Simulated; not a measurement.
An input:

Input:
```yaml
crystal:
  lattice:
    - [4.4831308254, 0.0, 0.0]
    - [0.0, 5.1604425103, 0.0]
    - [0.0, 0.0, 8.1103653961]
  atoms:
    - { symbol: Ge, position: [0.2560516345, 0.9990132034, 0.6299046126] }
    - { symbol: Ge, position: [0.2439483655, 0.0009867966, 0.1299046126] }
    - { symbol: Ge, position: [0.7560516345, 0.5009867966, 0.3700953874] }
    - { symbol: Ge, position: [0.7439483655, 0.4990132034, 0.8700953874] }
    - { symbol: F, position: [0.4377180846, 0.766805253, 0.7828776768] }
    - { symbol: F, position: [0.0622819154, 0.233194747, 0.2828776768] }
    - { symbol: F, position: [0.9377180846, 0.733194747, 0.2171223232] }
    - { symbol: F, position: [0.5622819154, 0.266805253, 0.7171223232] }
    - { symbol: F, position: [0.9643505647, 0.0793837468, 0.9748841527] }
    - { symbol: F, position: [0.5356494353, 0.9206162532, 0.4748841527] }
    - { symbol: F, position: [0.4643505647, 0.4206162532, 0.0251158473] }
    - { symbol: F, position: [0.0356494353, 0.5793837468, 0.5251158473] }
kpoints:
  mp_grid: { grid: [6, 6, 4] }
hamiltonian:
  xc: r2scan
  dispersion: d4
  pseudopotentials: { kind: paw }
scf:
  occupations: { method: gaussian, width: 0.01 }
relax:
  f_tol: 0.01
  max_steps: 60
  cell: { stress_tol: 0.015 }
output: { eigenvalues: true }
```

How many symmetry operations and irreducible k-points will the run report?

4 operations, 48 of 144 k-points.

With a cutoff of 500 eV, how many plane waves at Γ?

4743.

It took very roughly 16 core-minutes on shared server cores.

Space group P2_12_12_1. The first step of the workflow began from a Materials Project structure, measured or hypothetical; the Crystallography Open Database files this formula in space group No. 19, but the cells were not matched. Whether it is the stable phase at ambient conditions was not checked. The cell was relaxed with r²SCAN+D4 under the symmetry of its start; whether a distortion lowers the energy is not shown.

Potentials: the later of the program's two PAW sets.

The program is a plane-wave DFT code.
